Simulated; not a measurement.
TePd (CsCl type), relaxed and computed with several functionals (plane waves, PAW).

```csv
functional,a (Å),ΔH_f (eV/atom),B₀ by P(V) fit (GPa)
PBE,3.449,-0.11,102
r²SCAN,3.441,-0.05,105
PBEsol,3.392,-0.14,121
```

Constructed cells (a structure type filled with these elements, in neither database checked): TePd, CsCl type. All cells were relaxed under the symmetry of their starts (and spin orders); stability against distortions was not tested throughout. Rows with no word on spin ran without spin polarisation. Spin–orbit coupling is left out wherever it is not named.

Potentials: the earlier of the program's two PAW sets. The files were generated under PBE; for other functionals the program regenerates the frozen cores, and for LDA and PBEsol the local potential too.

The program is a plane-wave DFT code.

Formation energies count from the lowest solids of the elements computed at the same level, not from gases.
